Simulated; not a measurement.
Question: Each is relaxed and computed with DFT-PBE with PAW potentials. Which is the only one with a gap?
(A) Si3Ge, P-4m2 (Si on 2g, Si on 1a, Ge on 1c)
(B) Sn3Ge, P-4m2 (Ge on 1a, Sn on 2g, Sn on 1c)
(C) SnGe3, P-4m2 (Ge on 2g, Ge on 1a, Sn on 1c)
(D) SiGe, P-6m2 (Ge on 1a, Si on 1f)

Answer: A, Si3Ge, P-4m2 (Si on 2g, Si on 1a, Ge on 1c). Si3Ge: gap 0.39 eV (indirect); SiGe: metal; SnGe3: metal; Sn3Ge: metal. Constructed cells (a structure type filled with these elements, in neither database checked): SiGe, P-6m2 (Ge on 1a, Si on 1f). Typed or built starts, not in the databases checked: Si3Ge, P-4m2 (Si on 2g, Si on 1a, Ge on 1c); SnGe3, P-4m2 (Ge on 2g, Ge on 1a, Sn on 1c); Sn3Ge, P-4m2 (Ge on 1a, Sn on 2g, Sn on 1c). All cells were relaxed under the symmetry of their starts (and spin orders); stability against distortions was not tested throughout. Spin–orbit coupling is left out wherever it is not named.

Potentials: the earlier of the program's two PAW sets.
